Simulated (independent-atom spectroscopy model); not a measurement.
## X-ray reflectivity of AlN / Nb / GaAs / InP / Si

Model calculation of the specular X-ray reflectivity by Parratt recursion with Névot-Croce roughness and Henke factors; no beam divergence or background; θ is the grazing angle of incidence, not 2θ. Photon energy 17479.3 eV; layers from the top.

```tsv
layer	density (g/cm³)	thickness (nm)	roughness of its top (nm)
AlN	2.93	12.7	0.3
Nb	7.93	2.48	0.5
GaAs	4.97	1.63	0.37
InP	4.11	17.3	0.5
Si	2.33	substrate	0.51
```

(θ (°), log₁₀ R): (0.060, 0.00), (0.070, 0.00), (0.080, 0.00), (0.090, 0.00), (0.100, -0.01), (0.110, -0.01), (0.120, -0.03), (0.130, -0.12), (0.140, -0.64), (0.150, -1.74), (0.160, -1.92), (0.170, -1.43), (0.180, -1.09), (0.190, -1.00), (0.200, -1.06), (0.210, -1.22), (0.220, -1.38), (0.230, -1.47), (0.240, -1.53), (0.250, -1.65), (0.260, -1.86), (0.270, -2.11), (0.280, -2.27), (0.290, -2.29), (0.300, -2.27), (0.310, -2.24), (0.320, -2.16), (0.330, -2.07), (0.340, -2.01), (0.350, -2.02), (0.360, -2.12), (0.370, -2.31), (0.380, -2.59), (0.390, -2.94), (0.400, -3.29), (0.410, -3.54), (0.420, -3.53), (0.430, -3.27), (0.440, -3.01), (0.450, -2.84)

The reflectivity stays below one half from 0.14° on. Away from its ends the grid shows 3 minima deeper than 0.02 in log₁₀ R, and log₁₀ R is -2.8 at 0.45°.
